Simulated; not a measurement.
InP in space group P4_2/mnm (No. 136; In on 4g, P on 4f) at seven volumes, plane-wave PAW r²SCAN, shape and atoms relaxed at each. One row is withheld.

```json
[
 {"V (Å³/atom)": "24.701", "P (GPa)": "7.16", "gap on the k-mesh (eV)": "1.62"},
 {"V (Å³/atom)": "25.515", "P (GPa)": "4.40", "gap on the k-mesh (eV)": "1.51"},
 {"V (Å³/atom)": "26.329", "P (GPa)": "2.03", "gap on the k-mesh (eV)": "1.34"},
 {"V (Å³/atom)": "27.144", "P (GPa)": "0.00", "gap on the k-mesh (eV)": "1.17"},
 {"V (Å³/atom)": "27.958", "P (GPa)": "-1.72", "gap on the k-mesh (eV)": "1.00"},
 {"V (Å³/atom)": "28.772", "P (GPa)": "?", "gap on the k-mesh (eV)": "?"},
 {"V (Å³/atom)": "29.587", "P (GPa)": "-4.43", "gap on the k-mesh (eV)": "0.67"}
]
```

Fit the shown pressures and predict the withheld one.

P = (3/2)B₀(x^(7/2) − x^(5/2))[1 + (3/4)(B′ − 4)(x − 1)] with x = (V₀/V)^(2/3). Least squares on the six rows gives V₀ = 27.147 Å³/atom, B₀ = 62.0 GPa, B′ = 4.29. At V = 28.772, x = 0.9620 and P = -3.18 GPa. The run itself gave -3.19 GPa.

Do the same for the gap.

A parabola in y = ln(V/V₀) gives E_g = 1.18 + (-5.4)y + (-6)y² eV; at y = 0.0581 that is 0.84 eV. The run gave 0.83 eV.

The start of the workflow was typed in or built on a structure type; neither database checked (COD, Materials Project) lists it. It is not the phase usual at ambient conditions (space group No. 216). The r²SCAN relaxation kept the symmetry of its start; whether a distortion lowers the energy is not shown. The volume moved by 22 % from the start of the relaxation. Scalar-relativistic: spin–orbit coupling is off unless named, which matters more the heavier the elements.

Potentials: the later of the program's two PAW sets.
